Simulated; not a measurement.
Relaxed-ion elastic tensor of CuCl (zinc blende, F-43m) in GPa (Voigt order), PBEsol (plane waves, PAW); density 4.44 g/cm³, 18.50 Å³ per atom.

```tsv
	1	2	3	4	5	6
1	71.3	58.7	58.7	0.0	0.0	0.0
2	58.7	71.3	58.7	0.0	0.0	0.0
3	58.7	58.7	71.3	0.0	0.0	0.0
4	0.0	0.0	0.0	15.9	0.0	0.0
5	0.0	0.0	0.0	0.0	15.9	0.0
6	0.0	0.0	0.0	0.0	0.0	15.9
```

Question: Is the crystal mechanically stable?

Answer: Yes: the smallest eigenvalue of C is 12.6 GPa.

Question: Work out the Voigt, Reuss and Hill averages.

Answer: K_V = 62.9, K_R = 62.9, K_H = 62.9; G_V = 12.1, G_R = 9.9, G_H = 11.0 GPa.

Question: Give Young's modulus, Poisson's ratio, Pugh's ratio and the universal anisotropy index.

Answer: E = 9KG/(3K + G) = 31.1 GPa; ν = 0.42; K/G = 5.74 (ductile by the Pugh limit of 1.75); A_U = 5G_V/G_R + K_V/K_R − 6 = 1.11.

Question: Estimate the sound speeds and the Debye temperature.

Answer: v_l = √((K + 4G/3)/ρ) = 4180 m/s, v_t = √(G/ρ) = 1570 m/s, mean 1780 m/s; Θ = (h/k)(3n/4πV)^(1/3) v_m = 201 K.

Question: Give the Zener ratio and Young's modulus along [100], [110] and [111].

Answer: A = 2C44/(C11 − C12) = 2.53; 1/E = S11 − 2(S11 − S12 − S44/2)Γ with Γ = 0, 1/4, 1/3 gives 18.2, 32.5, 44.0 GPa.

Symmetry was held in the PBEsol relaxation. No spin polarisation was allowed.

Potentials: the earlier of the program's two PAW sets. The files were generated under PBE; for other functionals the program regenerates the frozen cores, and for LDA and PBEsol the local potential too.
